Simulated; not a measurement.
CaAlO: competing structures

Level of theory: DFT PBE, scalar-relativistic, plane waves, PAW. Settings: cutoff 420 eV, Γ-centred meshes spaced at most about 0.3 Å⁻¹, and about 0.25 Å⁻¹ or finer for metals (2π included), Gaussian smearing. No spin polarisation.

Energies over the elements count from the elements' standard structures at the same level (O₂ as a molecule), with no fitted energy shifts.

These are static total energies at zero pressure. Larger cells and other orderings weren't all tried, so the list isn't exhaustive. The k mesh leaves some 4 meV/atom of noise in the energy of each metallic cell. In P4/mmm at 16.8 Å³/atom, Immm, P-6m2 an odd number of electrons in the primitive cell allows no gap without spin; a larger cell or a magnetic state could open one. A magnetic state wasn't ruled out in cells without spin, among them Pmma, P4/nmm, P4/mmm at 16.8 Å³/atom, Immm, P-6m2 and others.

Invented guesses were relaxed alike, and ends that match in structure were merged. ΔE counts from the first row. Coordination counts O atoms around Al and Ca (those within 1.25 times the shortest such distance or 1.15 times the sum of covalent radii, 1.27 where that leaves under three; the shortest distance is added where it exceeds 1.18 times the sum of covalent radii). The ends were matched against large subsets of the Crystallography Open Database and the Materials Project, so a missing match doesn't prove that a structure is unreported.

```tsv
#	reached from	type and space group	atoms	Å³/atom	coordination	ΔE (meV/atom)	gap on mesh (eV)	in databases
1	CsTeAu type (Pmma)	Pmma (No. 51)	6	18.5	Ca 2, Al 2	0	0.00	no match
2	NdClO type (P4/nmm)	P4/nmm (No. 129)	6	24.0	Ca 4, Al 8 from 4.6 Å	271	0.00	no match
3	random cell	P4/mmm (No. 123)	3	16.8	Ca 2, Al 4 from 2.3 Å	469	0.00	no match
4	random cell	Immm (No. 71)	3	22.3	Ca 2, Al 2	490	0.00	no match
5	GdPPt type (P-6m2)	P-6m2 (No. 187)	3	18.7	Ca 6 from 3.4 Å, Al 3	579	0.00	no match
6	SmZnIn type (P6_3/mmc)	P6_3/mmc (No. 194)	6	18.8	Ca 6 from 3.4 Å, Al 3	580	0.00	no match
7	random cell	P4/mmm (No. 123)	6	18.5	Ca 4, Al 4 from 2.8 Å	812	0.00	no match
```

The lowest: Space group Pmma (No. 51), orthorhombic, a = 7.214 Å, b = 3.273 Å, c = 4.713 Å. Around Ca lie 2 O at 2.30 Å, 2 Ca at 3.27 Å, 8 Al at 3.36–3.42 Å and 2 Ca at 3.61 Å; Al has 2 O at 1.90 Å, 2 Al at 3.27 Å, 8 Ca at 3.36–3.42 Å and 2 Al at 3.61 Å; O has 2 Al at 1.90 Å and 2 Ca at 2.30 Å. Its energy over the elements is −1.56 eV/atom. A negative formation energy is needed for stability but isn't enough: competing phases decide. An observed structure of this formula, if there is one, may be missing.

```
Ca Al O
1.0
     7.21382    0.00000    0.00000
     0.00000    3.27301    0.00000
     0.00000    0.00000    4.71337
Ca Al O
2 2 2
Direct
  0.00000 0.00000 0.50000
  0.50000 0.00000 0.50000
  0.25000 0.50000 0.00888
  0.75000 0.50000 0.99112
  0.25000 0.00000 0.80373
  0.75000 0.00000 0.19627
```

The second: Space group P4/nmm (No. 129), tetragonal, a = 4.069 Å, c = 8.691 Å. Ca has 4 O at 2.21 Å, 4 Ca at 3.36 Å and 1 Al at 3.67 Å; around Al lie 4 Al at 2.90 Å; O is surrounded by 4 Ca at 2.21 Å and 4 O at 2.88 Å. Cells relaxed within their symmetry can be saddle points.

```yaml
crystal:
  lattice:
    - [4.06892, 0.00000, 0.00000]
    - [0.00000, 4.06892, 0.00000]
    - [0.00000, 0.00000, 8.69059]
  atoms:
    - { symbol: Ca, position: [0.00000, 0.50000, 0.10009] }
    - { symbol: Ca, position: [0.50000, 0.00000, 0.89991] }
    - { symbol: Al, position: [0.00000, 0.50000, 0.52204] }
    - { symbol: Al, position: [0.50000, 0.00000, 0.47796] }
    - { symbol: O, position: [0.00000, 0.00000, 0.00000] }
    - { symbol: O, position: [0.50000, 0.50000, 0.00000] }
```

Some candidate types were left out of the draw beforehand, so a known form may be missing.
